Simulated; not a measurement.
AlSb:
```
CELL_PARAMETERS angstrom
      0.00000     3.08492     3.08492
      3.08492     0.00000     3.08492
      3.08492     3.08492     0.00000
ATOMIC_POSITIONS crystal
  Sb 0.75000 0.75000 0.75000
  Al 0.00000 0.00000 0.00000
```

Relaxed with HSE06. Special points in fractions of this cell's reciprocal vectors: Γ (0.000, 0.000, 0.000); X (0.500, 0.000, 0.500); U (0.625, 0.250, 0.625); K (0.375, 0.375, 0.750); L (0.500, 0.500, 0.500); W (0.500, 0.250, 0.750).

Question: List the band energies nearest the valence-band maximum at these points for DFT-HSE06 with PAW potentials.

Answer: In eV from the valence-band maximum; about four levels below and three above (degenerate sets whole), none deeper than 8.9 eV; points with the same levels are listed once.

```tsv
k	below	above
Γ	0.00 0.00 0.00	2.27 3.81 3.81 3.81
X	-6.01 -2.36 -2.36	1.79 2.00 9.81 9.81
U	-5.78 -3.48 -1.98	2.28 4.79 7.77
L	-5.89 -0.97 -0.97	1.95 4.45 4.45
W	-5.75 -3.26 -2.91	4.61 5.22 5.41
```

Space group F-43m (zinc blende). Symmetry was held in the HSE06 relaxation. The hybrid was solved on a coarse mesh, the path and, where they were found, the r²SCAN edge points; its band edges are the extreme levels among these. Spin–orbit coupling is left out wherever it is not named.

Potentials: the later of the program's two PAW sets.
